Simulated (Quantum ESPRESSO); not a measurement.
# Strain and stress in Ge3Si4

Calculated results; nothing here was measured. They come from pw.x of Quantum ESPRESSO 7.5, a plane-wave density functional program, with PseudoDojo standard norm-conserving files (v0.5 for PBE, v0.4.1 for LDA and PBEsol). The cells are made up: elements, strain and atom displacements were drawn at random, and nothing was relaxed. There is no spin polarisation, spin-orbit coupling or dispersion term.

The cell has 8 sites of a zincblende or diamond lattice. Sites 1 to 4 hold Ge Si Ge Si; sites 5 to 8 hold empty Si Ge Si. Cell vectors in Å: (5.307, -0.003, 0.064); (-0.003, 5.393, 0.065); (0.064, 0.065, 5.412). Settings: PBE, cutoff 1061 eV, 6 x 6 x 6 k mesh shifted by half a step, Fermi-Dirac smearing of 0.1 eV.

Each run adds a shear xy (given as the tensor component) to one cell, with the atoms carried along; the vectors above are those of run 3. Stress is positive in tension and P is minus a third of its trace. E is the free energy for each atom above the lowest run shown.

```
run,strain (%),s_xx (GPa),s_yy (GPa),s_zz (GPa),s_xy (GPa),P (GPa),E (meV/atom)
1,-1.56,-6.40,-4.34,-5.16,-1.62,5.30,2.21
2,-0.81,-6.38,-4.29,-5.14,-0.43,5.27,0.00
3,-0.19,-6.39,-4.29,-5.15,0.57,5.28,0.06
5,1.11,-6.52,-4.40,-5.28,2.64,5.40,5.91
6,2.05,-6.69,-4.57,-5.44,4.14,5.57,14.91
7,2.45,-6.79,-4.67,-5.53,4.77,5.67,19.96
4,0.51,?,?,?,?,?,?
```

A rerun of one of these cells at 1347 eV and k mesh 8 x 8 x 8 moved values by no more than 0.010 eV in the cell's energy, 0.04 GPa in stress and 0.008 eV/Å in force.

## Worked fit

A parabola through the six runs shown gives s_xy = 0.87 + 1.60 e - 0.001 e² GPa, with e in per cent and a scatter of 0.01 GPa. The slope is a stiffness of 160 ± 1 GPa for each unit of this strain at e = 0, twice a shear constant under the stress shown, since the tensor component is half the shear angle. The atoms are clamped, and relaxing them would in general lower it. The error is the larger of the fit's own and the change that a cubic makes, rounded up.

## Withheld run

Question: what s_xy should run 4 give?

The fit gives 1.69 GPa. The calculation gave 1.69 GPa.

| run | strain (%) | s_xx (GPa) | s_yy (GPa) | s_zz (GPa) | s_xy (GPa) | P (GPa) | E (meV/atom) |
| --- | --- | --- | --- | --- | --- | --- | --- |
| 4 | 0.51 | -6.45 | -4.33 | -5.21 | 1.69 | 5.33 | 2.27 |